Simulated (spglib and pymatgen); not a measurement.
MgSe: a form to analyse

```cif
data_Mg2Se2
_chemical_formula_sum 'Mg2 Se2'
_space_group_name_H-M_alt 'P63mc'
_space_group_IT_number 186
_space_group_name_Hall 'P 6c -2c'
_cell_length_a 4.22147
_cell_length_b 4.22147
_cell_length_c 6.81672
_cell_angle_alpha 90.000
_cell_angle_beta 90.000
_cell_angle_gamma 120.000
loop_
_atom_site_label
_atom_site_type_symbol
_atom_site_symmetry_multiplicity
_atom_site_Wyckoff_symbol
_atom_site_fract_x
_atom_site_fract_y
_atom_site_fract_z
_atom_site_occupancy
Mg1 Mg 2 b 0.66667 0.33333 0.49831 1
Se1 Se 2 b 0.33333 0.66667 0.37669 1
```

Task: Treat the ions as point charges Mg +2, Se -2: what are the Madelung potentials and the lattice sum per formula unit?

Result: Ewald energy -36.71 eV per MgSe (-3542 kJ/mol). Potentials: Mg (2b) -18.36 V, Se (2b) 18.36 V (zero of potential: the cell average). This is the point-charge term alone, without repulsion, polarisation or covalency.

The structure is the DFT-relaxed one (GGA, GGA+U or r2SCAN) of Materials Project entry mp-1018040. (spglib and pymatgen; tolerance 0.01 Å.)
